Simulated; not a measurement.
A geometry of SnSe away from equilibrium: the start of the relaxation of a generated cell, SnSe built in the cinnabar structure type. The numbers are results of PBEsol (plane waves to 420 eV, PAW, scalar-relativistic), not measurements. Γ-centred k-mesh 6×6×3 on the run's cell (coarser than for final values), Fermi–Dirac smearing 0.05 eV.

```xyz
6
Lattice="4.4927 0.0000 0.0000 -2.2464 3.8908 0.0000 0.0000 0.0000 10.2926" Properties=species:S:1:pos:R:3 pbc="T T T"
Sn     3.2339     0.0000     6.8617
Sn    -1.6169     2.8006     3.4309
Sn     0.6294     1.0902     0.0000
Se     2.1965     0.0000     1.7154
Se    -1.0982     1.9022     8.5772
Se     1.1481     1.9886     5.1463
```

**Question.** What forces act on the atoms (eV/Å)?

**Answer.** 
```json
[
 {"atom": "Sn1", "Fx": "-0.36", "Fy": "0.00", "Fz": "0.00"},
 {"atom": "Sn2", "Fx": "0.18", "Fy": "-0.31", "Fz": "0.00"},
 {"atom": "Sn3", "Fx": "0.18", "Fy": "0.31", "Fz": "0.00"},
 {"atom": "Se4", "Fx": "2.69", "Fy": "0.00", "Fz": "0.00"},
 {"atom": "Se5", "Fx": "-1.34", "Fy": "2.33", "Fz": "0.00"},
 {"atom": "Se6", "Fx": "-1.34", "Fy": "-2.33", "Fz": "0.00"}
]
```

**Question.** What is the pressure?

**Answer.** +3.5 GPa, compression positive.

**Question.** How far above the relaxed end point is this geometry?

**Answer.** 0.61 eV/atom; the path ends in Fm-3m (No. 225) (rock salt type).

No spin polarisation in the result.

The run could not lose the symmetry of its start.

The first start was generated by placing the elements on the sites of a structure type. A measured structure of SnSe has the same space group, Fm-3m (No. 225); the sites were not compared with it. Another known form has space group No. 62.
